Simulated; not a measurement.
Input:

Input:
```yaml
crystal:
  lattice:
    - [8.42306, 0.0, 0.0]
    - [0.0, 2.92836, 0.0]
    - [0.0, 0.0, 3.45933]
  atoms:
    - { symbol: Ti, position: [0.1221, 0.25, 0.1277] }
    - { symbol: Ti, position: [0.3779, 0.75, 0.6277] }
    - { symbol: Ti, position: [0.8779, 0.75, 0.8723] }
    - { symbol: Ti, position: [0.6221, 0.25, 0.3723] }
    - { symbol: C, position: [0.8495, 0.25, 0.5023] }
    - { symbol: C, position: [0.6505, 0.75, 0.0023] }
    - { symbol: C, position: [0.1505, 0.75, 0.4977] }
    - { symbol: C, position: [0.3495, 0.25, 0.9977] }
kpoints:
  mp_grid: { grid: [3, 8, 7] }
basis: { xc_grid: 2 }
hamiltonian:
  xc: pbe
  pseudopotentials: { kind: paw }
scf:
  occupations: { method: gaussian, width: 0.05 }
relax:
  f_tol: 0.02
  max_steps: 150
  cell: {}
output: { eigenvalues: true }
```

Output (shortened):

```
Pseudopotential: Ti, paw, valence charge 12
Pseudopotential: C, paw, valence charge 4
Functional definition: PBE
Crystal: 8 atoms, lattice volume = 85.327 Å³
Basis set: ecut = 420 eV, 1663 PW (Γ), exchange–correlation on 120×40×48 points (8 copies of the dense FFT grid, shifted against one another)
Bands: 40, of which v1, the nominal top of the filled ones, is band 32 counted from 1 (31 counted from 0)
Symmetry: 8 space group operations
Space group: Pnma (ITA 62), of the structure as read, at distance tolerance 4.4e-5 Å
k-points: 40 of 168
SCF 1 converged in 6 iterations: F = -10999.729756 eV  dr2 = 4.44e-8
relax step   1: F+E_penalty+E_count = -10999.72975560 eV  Δ(F+E_penalty+E_count) = +0.000e0 eV  max|allowed force component| = 2.561e0 eV/Å  Δτ_max = 0.0000 Å  P = +17.580 GPa  Ω = 85.327 Å³  (6 SCF iters, dr2 threshold 1.00e-7 eV, accepted)
Crystal: 8 atoms, lattice volume = 87.140 Å³
Basis set: ecut = 420 eV, 1729 PW (Γ), exchange–correlation on 120×40×48 points (8 copies of the dense FFT grid, shifted against one another)
the search or the solves at the SCF's close seem to have found levels that the self-consistency loop had missed (the run counts 3) …
SCF 2 converged in 6 iterations: F = -11003.115075 eV  dr2 = 2.89e-7
relax step   2: F+E_penalty+E_count = -11003.11507490 eV  Δ(F+E_penalty+E_count) = -3.385e0 eV  max|allowed force component| = 2.715e0 eV/Å  Δτ_max = 0.1119 Å  P = +5.377 GPa  Ω = 87.140 Å³  energy of the carried Pulay correction = -2.828e-3 eV  (6 SCF iters, …
Crystal: 8 atoms, lattice volume = 85.565 Å³
Basis set: ecut = 420 eV, 1689 PW (Γ), exchange–correlation on 120×40×48 points (8 copies of the dense FFT grid, shifted against one another)
the search or the solves at the SCF's close seem to have found levels that the self-consistency loop had missed (the run counts 1) …
SCF 3 converged in 6 iterations: F = -11005.393836 eV  dr2 = 1.79e-7
relax step   3: F+E_penalty+E_count = -11005.39383631 eV  Δ(F+E_penalty+E_count) = -2.279e0 eV  max|allowed force component| = 2.454e0 eV/Å  Δτ_max = 0.1329 Å  P = -0.200 GPa  Ω = 85.565 Å³  energy of the carried Pulay correction = -3.751e-4 eV  (6 SCF iters, …
Crystal: 8 atoms, lattice volume = 82.276 Å³
Basis set: ecut = 420 eV, 1595 PW (Γ), exchange–correlation on 120×40×48 points (8 copies of the dense FFT grid, shifted against one another)
SCF 4 converged in 6 iterations: F = -11006.999406 eV  dr2 = 3.30e-7
relax step   4: F+E_penalty+E_count = -11006.99940554 eV  Δ(F+E_penalty+E_count) = -1.606e0 eV  max|allowed force component| = 1.382e0 eV/Å  Δτ_max = 0.1948 Å  P = +2.008 GPa  Ω = 82.276 Å³  energy of the carried Pulay correction = +4.897e-3 eV  (6 SCF iters, …
Crystal: 8 atoms, lattice volume = 81.646 Å³
Basis set: ecut = 420 eV, 1587 PW (Γ), exchange–correlation on 120×40×48 points (8 copies of the dense FFT grid, shifted against one another)
SCF 5 converged in 6 iterations: F = -11008.105016 eV  dr2 = 4.32e-7
relax step   5: F+E_penalty+E_count = -11008.10501591 eV  Δ(F+E_penalty+E_count) = -1.106e0 eV  max|allowed force component| = 9.868e-1 eV/Å  Δτ_max = 0.2000 Å  P = +1.031 GPa  Ω = 81.646 Å³  energy of the carried Pulay correction = +5.931e-3 eV  (6 SCF …
Crystal: 8 atoms, lattice volume = 81.084 Å³
Basis set: ecut = 420 eV, 1593 PW (Γ), exchange–correlation on 120×40×48 points (8 copies of the dense FFT grid, shifted against one another)
the search or the solves at the SCF's close seem to have found levels that the self-consistency loop had missed (the run counts 1) …
SCF 6 converged in 7 iterations: F = -11008.981357 eV  dr2 = 1.01e-7
relax step   6: F+E_penalty+E_count = -11008.98135660 eV  Δ(F+E_penalty+E_count) = -8.763e-1 eV  max|allowed force component| = 3.973e-1 eV/Å  Δτ_max = 0.2000 Å  P = +0.946 GPa  Ω = 81.084 Å³  energy of the carried Pulay correction = +6.858e-3 eV  (7 SCF …
Crystal: 8 atoms, lattice volume = 81.300 Å³
Basis set: ecut = 420 eV, 1621 PW (Γ), exchange–correlation on 120×40×48 points (8 copies of the dense FFT grid, shifted against one another)
SCF 7 converged in 6 iterations: F = -11009.084038 eV  dr2 = 4.54e-7
relax step   7: F+E_penalty+E_count = -11009.08403786 eV  Δ(F+E_penalty+E_count) = -1.027e-1 eV  max|allowed force component| = 2.810e-2 eV/Å  Δτ_max = 0.0823 Å  P = +0.127 GPa  Ω = 81.300 Å³  energy of the carried Pulay correction = +6.501e-3 eV  (6 SCF …
Crystal: 8 atoms, lattice volume = 81.339 Å³
Basis set: ecut = 420 eV, 1629 PW (Γ), exchange–correlation on 120×40×48 points (8 copies of the dense FFT grid, shifted against one another)
SCF 8 converged in 6 iterations: F = -11009.085146 eV  dr2 = 2.10e-9
relax step   8: F+E_penalty+E_count = -11009.08514619 eV  Δ(F+E_penalty+E_count) = -1.108e-3 eV  max|allowed force component| = 1.699e-3 eV/Å  Δτ_max = 0.0051 Å  P = +0.003 GPa  Ω = 81.339 Å³  energy of the carried Pulay correction = +6.436e-3 eV  (6 SCF …
Crystal: 8 atoms, lattice volume = 81.340 Å³
SCF 9 converged in 6 iterations: F = -11009.085160 eV  dr2 = 1.43e-11
relax step   9: F+E_penalty+E_count = -11009.08516019 eV  Δ(F+E_penalty+E_count) = -1.400e-5 eV  max|allowed force component| = 5.224e-4 eV/Å  Δτ_max = 0.0002 Å  P = -0.001 GPa  Ω = 81.340 Å³  energy of the carried Pulay correction = +6.435e-3 eV  (6 SCF …
Crystal: 8 atoms, lattice volume = 81.340 Å³
Basis set: ecut = 420 eV, 1629 PW (Γ), exchange–correlation on 120×48×48 points (8 copies of the dense FFT grid, shifted against one another)
SCF 10 converged in 6 iterations: F = -11009.087561 eV  dr2 = 2.95e-12
relax step  10: F+E_penalty+E_count = -11009.08756133 eV  Δ(F+E_penalty+E_count) = -2.401e-3 eV  max|allowed force component| = 5.203e-4 eV/Å  Δτ_max = 0.0000 Å  P = +0.052 GPa  Ω = 81.340 Å³  stress off target by 2.16e-1 GPa  SCF on the basis re-selected at …
Crystal: 8 atoms, lattice volume = 81.357 Å³
SCF 11 converged in 6 iterations: F = -11009.087591 eV  dr2 = 1.09e-11
relax step  11: F+E_penalty+E_count = -11009.08759144 eV  Δ(F+E_penalty+E_count) = -3.011e-5 eV  max|allowed force component| = 1.618e-4 eV/Å  Δτ_max = 0.0000 Å  P = +0.000 GPa  Ω = 81.357 Å³  energy of the carried Pulay correction = -2.816e-5 eV  (6 SCF …
Crystal: 8 atoms, lattice volume = 81.357 Å³
SCF 12 converged in 8 iterations: F = -11009.087607 eV  dr2 = 7.02e-14
relax step  12: F+E_penalty+E_count = -11009.08760723 eV  Δ(F+E_penalty+E_count) = -1.579e-5 eV  max|allowed force component| = 1.616e-4 eV/Å  Δτ_max = 0.0000 Å  P = +0.000 GPa  Ω = 81.357 Å³  stress off target by 9.79e-3 GPa  SCF on the basis re-selected at …
SCF converged after 8 iterations
Stability not checked: this state was not tested for a lower state beside it, because too few of the mixer's solves of this state at the end of the SCF gave a …
Free energy (F): -11009.087607 eV
Harris-Foulkes:  -11009.087607 eV  (|F-HF|=7.28e-12)
Internal energy: -11009.084752 eV  (E = F + TS)
E sigma→0 (E₀):  -11009.086180 eV
Entropy (-TS):   -0.002855 eV (-0.357 meV/atom)
Fermi energy:    14.619931 eV
--- Per-component energies (eV) ---
  E_band       = -444.996628
  E_kinetic    = 1449.100559
  E_local      = -3104.307074  (includes V_loc(G=0)·N_el)
  E_nonlocal   = 127.787027
  E_hartree    = 1259.783252
  E_xc         = -589.618465
  E_vxc        = -736.319488  (∫ρ·V_xc dr)
  E_paw        = -4580.909586  (= ΣΔE_a)
  E_vpaw       = -700.824751  (= ΣTr[D̂ρ^β])
  E_aug_tail   = 0.000606  (compensation charges beyond the density's cutoff)
  E_ewald      = -5570.921069
  E_smearing   = -0.002855  (= −TS)
  E_closure    =  0.000000  (closes the sum)
  Σ components = -11009.087607   (vs F -11009.087607, Δ=0.00e0)
--- Forces (eV/Å), atoms counted from 1 ---
  atom   1  Ti     0.00002485     0.00000000    -0.00016155
  atom   2  Ti    -0.00002485     0.00000000    -0.00016155
  atom   3  Ti    -0.00002485     0.00000000     0.00016155
  atom   4  Ti     0.00002485     0.00000000     0.00016155
  atom   5  C      0.00002700     0.00000000    -0.00012927
  atom   6  C     -0.00002700     0.00000000    -0.00012927
  atom   7  C     -0.00002700     0.00000000     0.00012927
  atom   8  C      0.00002700     0.00000000     0.00012927
  max |Σ_I F_I| component: 0.0 eV/Å
--- Stress (GPa, compression-positive) ---
        0.008653       0.000000       0.000000
        0.000000       0.002556       0.000000
        0.000000       0.000000      -0.009790
  P = ⅓ Tr σ = 0.0005 GPa (0.005 kbar)
--- Band table (eV; the first three rows and the last of 40) ---
  k-point 0: bands = ["-41.8792", "-41.8306", "-41.8306", "-41.7818", "-18.3484", "-18.1416", "-18.1416", "-18.0836", "-18.0828", "-17.9992", "-17.9992", "-17.9982", "-17.9982", "-17.9148", "-17.9135", "-17.9129", "2.2808", "3.7633", "3.7633", "4.5650", …
  k-point 1: bands = ["-41.8699", "-41.8261", "-41.8261", "-41.7820", "-18.3225", "-18.1951", "-18.1951", "-18.1244", "-18.0687", "-17.9924", "-17.9924", "-17.9886", "-17.9886", "-17.9732", "-17.9298", "-17.9164", "2.5834", "4.0329", "4.0329", "4.7600", …
  k-point 2: bands = ["-41.8463", "-41.8158", "-41.8158", "-41.7854", "-18.3087", "-18.3087", "-18.2522", "-18.2125", "-18.1097", "-18.0304", "-17.9801", "-17.9772", "-17.9772", "-17.9726", "-17.9726", "-17.9248", "3.4098", "4.7562", "4.7562", "5.1890", …
  k-point 39: bands = ["-41.7834", "-41.7834", "-41.7834", "-41.7834", "-18.3251", "-18.3251", "-18.2816", "-18.2816", "-18.1546", "-18.1546", "-18.1075", "-18.1075", "-18.0732", "-18.0732", "-18.0725", "-18.0725", "4.7189", "4.7189", "5.0200", "5.0200", …
--- Relaxed structure (10 steps of the walk, 10 accepted, 2 SCFs on fresh bases) ---
  F+E_penalty+E_count = -11009.08760723 eV   max|allowed force component| = 1.616e-4 eV/Å   (the final SCF, on the basis selected at the relaxed cell)
  cell:  # Å, volume = 81.3569 Å³
    - [8.65667079030862, 0.0, 0.0]
    - [0.0, 3.0643633211605366, 0.0]
    - [0.0, 0.0, 3.0669267305534063]
  atoms:
    - { symbol: Ti, position: [0.12499987290211133, 0.25, 0.25000413863251447] }
    - { symbol: Ti, position: [0.3750001270978887, 0.75, 0.7500041386325145] }
    - { symbol: Ti, position: [0.8750001270978887, 0.75, 0.7499958613674854] }
    - { symbol: Ti, position: [0.6249998729021113, 0.25, 0.2499958613674855] }
    - { symbol: C, position: [0.8749997994053269, 0.25, 0.2500022532011649] }
    - { symbol: C, position: [0.6250002005946731, 0.75, -0.24999774679883507] }
    - { symbol: C, position: [0.12500020059467334, 0.75, 0.749997746798835] }
    - { symbol: C, position: [0.3749997994053266, 0.25, 1.249997746798835] }
```

Cost: around 100 core-seconds (rough) on shared cores.

The start has space group Pnma, and its symmetry was held in the PBE relaxation. The atoms moved to rock salt (ideally Fm-3m), but for a small orthorhombic strain of the cell, which is numerical and not a property of TiC. The run is not spin-polarised.

Potentials: the later of the program's two PAW sets.

The program is a plane-wave DFT code.
